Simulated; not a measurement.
**Au as a free-standing sheet: computed properties**

Au:
```xyz
1
Lattice="2.7106 0.0000 0.0000 -1.3553 2.3475 0.0000 0.0000 0.0000 26.0000" Properties=species:S:1:pos:R:3 pbc="T T F"
Au     0.0000     0.0000    13.0000
```
Free-standing layer in the xy plane with vacuum along z and no interaction between images.

Method: plane-wave PAW r²SCAN+D4. Lattice and atoms are relaxed at this level; other levels are named.

Structure:

```
Item                                         Value
-------------------------------------  -----------
In-plane lattice                       a = 2.711 Å
Distance between the outermost nuclei       0.00 Å
```

Electronic structure:

```
Property                        Result
----------------------------  --------
Electronic character          metallic
Work function                  5.48 eV
Gap with spin–orbit coupling      none
```

Space group P6/mmm (flat triangular-type). The layer was typed in or built on a layer type; whether it exists free-standing was not checked. It is flat by the symmetry kept. The r²SCAN+D4 relaxation kept the symmetry of its start; its stability against distortions is not shown here. The pairwise dispersion correction was not fitted to metals. Spin–orbit coupling is left out wherever it is not named.

Potentials: the later of the program's two PAW sets.
